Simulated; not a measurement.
Input file for the program:

Input:
```yaml
crystal:
  lattice:
    - [6.8909081146, 0.0, 0.0]
    - [-3.4454540573, 5.9677014823, 0.0]
    - [0.0, 0.0, 7.4302926367]
  atoms:
    - { symbol: Al, position: [0.6666666667, 0.3333333333, 0.5] }
    - { symbol: Al, position: [0.3333333333, 0.6666666667, 0.5] }
    - { symbol: Si, position: [0.0, 0.0, 0.3463853343] }
    - { symbol: Si, position: [0.0, 0.0, 0.6536146657] }
    - { symbol: Te, position: [0.0, 0.6464848784, 0.7379115647] }
    - { symbol: Te, position: [0.0, 0.3535151216, 0.2620884353] }
    - { symbol: Te, position: [0.3535151216, 0.3535151216, 0.7379115647] }
    - { symbol: Te, position: [0.6464848784, 0.6464848784, 0.2620884353] }
    - { symbol: Te, position: [0.6464848784, 0.0, 0.7379115647] }
    - { symbol: Te, position: [0.3535151216, 0.0, 0.2620884353] }
kpoints:
  mp_grid: { grid: [5, 5, 4] }
hamiltonian:
  xc: r2scan
  pseudopotentials: { paw: { folder: ./paw }, kind: paw }
scf:
  occupations: { method: gaussian, width: 0.01 }
relax:
  f_tol: 0.01
  max_steps: 60
  cell: { stress_tol: 0.008 }
output: { eigenvalues: true }
```

Output (shortened):

```
Pseudopotential: Al, paw, valence charge 3
Pseudopotential: Si, paw, valence charge 4
Pseudopotential: Te, paw, valence charge 16
Functional definition: r2SCAN
Crystal: 10 atoms, lattice volume = 305.555 Å³
Basis set: ecut = 500 eV, 7815 PW (Γ), exchange–correlation on 216×216×240 points (64 copies of the dense FFT grid, shifted against one another)
Bands: 66, of which v1, the nominal top of the filled ones, is band 55 counted from 1 (54 counted from 0)
Symmetry: 12 space group operations
Space group: P-31m (ITA 162), of the structure as read, at distance tolerance 6.7e-5 Å
k-points: 17 of 100
SCF 1 converged in 8 iterations: F = -44331.735132 eV  dr2 = 4.76e-8
relax step   1: F+E_penalty+E_count = -44331.73513218 eV  Δ(F+E_penalty+E_count) = +0.000e0 eV  max|allowed force component| = 7.234e-3 eV/Å  Δτ_max = 0.0000 Å  P = +0.020 GPa  Ω = 305.555 Å³  (8 SCF iters, dr2 threshold 1.00e-7 eV, accepted)
Crystal: 10 atoms, lattice volume = 305.730 Å³
SCF 2 converged in 5 iterations: F = -44331.735128 eV  dr2 = 1.88e-9
relax step   2: F+E_penalty+E_count = -44331.73512848 eV  Δ(F+E_penalty+E_count) = +3.698e-6 eV  max|allowed force component| = 8.459e-3 eV/Å  Δτ_max = 0.0009 Å  P = -0.003 GPa  Ω = 305.730 Å³  energy of the carried Pulay correction = -1.182e-5 eV  (5 SCF …
Crystal: 10 atoms, lattice volume = 305.956 Å³
SCF 3 converged in 6 iterations: F = -44331.735163 eV  dr2 = 1.89e-10
relax step   3: F+E_penalty+E_count = -44331.73516261 eV  Δ(F+E_penalty+E_count) = -3.413e-5 eV  max|allowed force component| = 4.459e-3 eV/Å  Δτ_max = 0.0017 Å  P = -0.003 GPa  Ω = 305.956 Å³  energy of the carried Pulay correction = -2.733e-5 eV  (6 SCF …
Crystal: 10 atoms, lattice volume = 306.078 Å³
SCF 4 converged in 8 iterations: F = -44331.735161 eV  dr2 = 1.10e-12
relax step   4: F+E_penalty+E_count = -44331.73516103 eV  Δ(F+E_penalty+E_count) = +1.577e-6 eV  max|allowed force component| = 2.756e-3 eV/Å  Δτ_max = 0.0011 Å  P = +0.004 GPa  Ω = 306.078 Å³  energy of the carried Pulay correction = -3.562e-5 eV  (8 SCF iters, accepted)
Crystal: 10 atoms, lattice volume = 306.096 Å³
SCF 5 converged in 4 iterations: F = -44331.735160 eV  dr2 = 1.14e-10
relax step   5: F+E_penalty+E_count = -44331.73516019 eV  Δ(F+E_penalty+E_count) = +8.449e-7 eV  max|allowed force component| = 2.745e-3 eV/Å  Δτ_max = 0.0002 Å  P = +0.002 GPa  Ω = 306.096 Å³  energy of the carried Pulay correction = -3.685e-5 eV  (4 SCF …
Crystal: 10 atoms, lattice volume = 306.096 Å³
SCF 6 converged in 6 iterations: F = -44331.735198 eV  dr2 = 1.39e-12
relax step   6: F+E_penalty+E_count = -44331.73519841 eV  Δ(F+E_penalty+E_count) = -3.822e-5 eV  max|allowed force component| = 2.733e-3 eV/Å  Δτ_max = 0.0000 Å  P = +0.002 GPa  Ω = 306.096 Å³  stress off target by 2.15e-3 GPa  SCF on the basis re-selected at …
SCF converged after 6 iterations
Stability not checked: this state was not tested for a lower state beside it, because too few of the mixer's solves of this state at the end of the SCF gave a …
Free energy (F): -44331.735198 eV
Harris-Foulkes:  -44331.735198 eV  (|F-HF|=1.46e-11)
Internal energy: -44331.735198 eV  (E = F + TS)
E sigma→0 (E₀):  -44331.735198 eV
Fermi energy:    6.886059 eV
--- Per-component energies (eV) ---
  E_band       = -1778.449244
  E_kinetic    = 1157.921295
  E_local      = -11283.498460  (includes V_loc(G=0)·N_el)
  E_nonlocal   = 458.262360
  E_hartree    = 5563.069106
  E_xc         = -852.264810
  E_vxc        = -812.651938  (∫ρ·V_xc dr)
  E_paw        = -30165.547212  (= ΣΔE_a)
  E_vpaw       = -2470.157551  (= ΣTr[D̂ρ^β])
  E_aug_tail   = 0.000150  (compensation charges beyond the density's cutoff)
  E_vtau       = 45.536663  (kinetic-family band-sum trace: ∫τ·v_τ [+ j·A + Jᵃ·Aᵃ] dr)
  E_ewald      = -9211.113787
  E_core_change = 1.436159  (= ΣΔE_core)
  E_smearing   =  0.000000  (= −TS)
  E_closure    =  0.000000  (closes the sum)
  Σ components = -44331.735198   (vs F -44331.735198, Δ=0.00e0)
--- Forces (eV/Å), atoms counted from 1 ---
  atom   1  Al     0.00000000     0.00000000     0.00000000
  atom   2  Al     0.00000000     0.00000000     0.00000000
  atom   3  Si     0.00000000     0.00000000     0.00273318
  atom   4  Si     0.00000000     0.00000000    -0.00273318
  atom   5  Te    -0.00008962     0.00015522     0.00063657
  atom   6  Te     0.00008962    -0.00015522    -0.00063657
  atom   7  Te    -0.00008962    -0.00015522     0.00063657
  atom   8  Te     0.00008962     0.00015522    -0.00063657
  atom   9  Te     0.00017924     0.00000000     0.00063657
  atom  10  Te    -0.00017924     0.00000000    -0.00063657
  max |Σ_I F_I| component: 1.43e-17 eV/Å
--- Stress (GPa, compression-positive) ---
        0.001880       0.000000       0.000000
        0.000000       0.001880       0.000000
        0.000000       0.000000       0.002151
  P = ⅓ Tr σ = 0.0020 GPa (0.020 kbar)
--- Band table (eV; the first three rows and the last of 17) ---
  k-point 0: bands = ["-30.7897", "-30.7897", "-30.7894", "-30.7894", "-30.7888", "-30.7884", "-30.7507", "-30.7507", "-30.7506", "-30.7506", "-30.7500", "-30.7497", "-30.7269", "-30.7262", "-30.7262", "-30.7255", "-30.7255", "-30.7250", "-30.6359", …
  k-point 1: bands = ["-30.7897", "-30.7897", "-30.7895", "-30.7895", "-30.7888", "-30.7885", "-30.7507", "-30.7507", "-30.7506", "-30.7506", "-30.7499", "-30.7497", "-30.7267", "-30.7261", "-30.7261", "-30.7256", "-30.7256", "-30.7252", "-30.6357", …
  k-point 2: bands = ["-30.7896", "-30.7896", "-30.7895", "-30.7895", "-30.7888", "-30.7885", "-30.7507", "-30.7507", "-30.7506", "-30.7506", "-30.7499", "-30.7497", "-30.7265", "-30.7260", "-30.7260", "-30.7257", "-30.7257", "-30.7254", "-30.6356", …
  k-point 16: bands = ["-30.7915", "-30.7911", "-30.7886", "-30.7885", "-30.7880", "-30.7879", "-30.7510", "-30.7508", "-30.7508", "-30.7507", "-30.7495", "-30.7494", "-30.7266", "-30.7263", "-30.7262", "-30.7258", "-30.7252", "-30.7251", "-30.6349", …
--- Relaxed structure (5 steps of the walk, 5 accepted, 1 SCFs on fresh bases) ---
  F+E_penalty+E_count = -44331.73519841 eV   max|allowed force component| = 2.733e-3 eV/Å   (the final SCF, on the basis selected at the relaxed cell)
  cell:  # Å, volume = 306.0963 Å³
    - [6.8902992184952625, 0.0, 0.0]
    - [-3.4451496092476313, 5.967174162892961, 0.0]
    - [0.0, 0.0, 7.4447704618156765]
  atoms:
    - { symbol: Al, position: [0.6666666666666667, 0.3333333333333333, 0.5] }
    - { symbol: Al, position: [0.3333333333333333, 0.6666666666666667, 0.5] }
    - { symbol: Si, position: [0.0, 0.0, 0.3466074528029366] }
    - { symbol: Si, position: [0.0, 0.0, 0.6533925471970634] }
    - { symbol: Te, position: [0.0, 0.646419711976123, 0.737533573812694] }
    - { symbol: Te, position: [2.7755575615628914e-17, 0.353580288023877, 0.2624664261873059] }
    - { symbol: Te, position: [0.353580288023877, 0.353580288023877, 0.737533573812694] }
    - { symbol: Te, position: [0.646419711976123, 0.646419711976123, 0.2624664261873059] }
    - { symbol: Te, position: [0.646419711976123, 0.0, 0.737533573812694] }
    - { symbol: Te, position: [0.3535802880238769, 0.0, 0.2624664261873059] }
```

Cost: around 5 core-minutes (rough) on shared cores.

The first step of the workflow began from a Materials Project structure, measured or hypothetical; the Crystallography Open Database copy checked does not list it. Whether it is the stable phase at ambient conditions was not checked. The cell was relaxed with r²SCAN under the symmetry of its start; its stability against distortions is not shown here. A crystal of weakly bound layers computed without a dispersion correction: the cell and the soft elastic constants depend strongly on that. Scalar-relativistic: spin–orbit coupling is off unless named, which matters more the heavier the elements.

Potentials: the earlier of the program's two PAW sets. The files were generated under PBE; for other functionals the program regenerates the frozen cores, and for LDA and PBEsol the local potential too.

The program is a plane-wave DFT code.
